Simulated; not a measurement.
Relaxed candidate structures of SiS2:

A. P4₁2₁2 (No. 92), tP12; a = b = 5.7013 Å, c = 7.9285 Å, α = β = γ = 90.00°; Si 4a (0.330, 0.330, 0.000); S 8b (0.214, 0.207, 0.238)

B. Ibam (No. 72), oI12; a = 6.019 Å, b = 9.396 Å, c = 5.545 Å, α = 90.00°, β = 90.00°, γ = 90.00°; S 8j (0.195, 0.121, 0.000); Si 4a (0.000, 0.000, 0.250)

C. R32, hexagonal axes (No. 155), hR9; a = b = 9.6691 Å, c = 9.8084 Å, α = β = 90.00°, γ = 120.00°; Si 9e (0.785, 0.785, 0.500); S 9e (0.225, 0.225, 0.500); S 9d (0.000, 0.292, 0.000)

D. P4₂/mnm (No. 136), tP6, rutile type; a = 5.561 Å, b = 5.561 Å, c = 3.327 Å, α = 90.00°, β = 90.00°, γ = 90.00°; Si 2a (0.000, 0.000, 0.000); S 4g (0.190, 0.190, 0.500)

Problem. Put the candidates in order of energy per atom, lowest first, for PBEsol (plane waves to 420 eV, PAW, scalar-relativistic).

Solution. B (reference, the lowest among the structures calculated here), A (+75 meV/atom), C (+185 meV/atom), D (+0.26 eV/atom)

Each run could gain symmetry but not lose that of its start, so entries can be saddle points. B has the structure that SiS2 takes at ambient pressure, with chains of edge-sharing SiS4 tetrahedra. A, C and D are generated cells, made by putting S in place of O in SiO2 structures. Static energies at zero pressure. No spin polarisation in the result. Without a van der Waals term the distances between weakly bound units are poorly fixed. Gaps of cells over 8 atoms come from the SCF mesh and high-symmetry points alone.
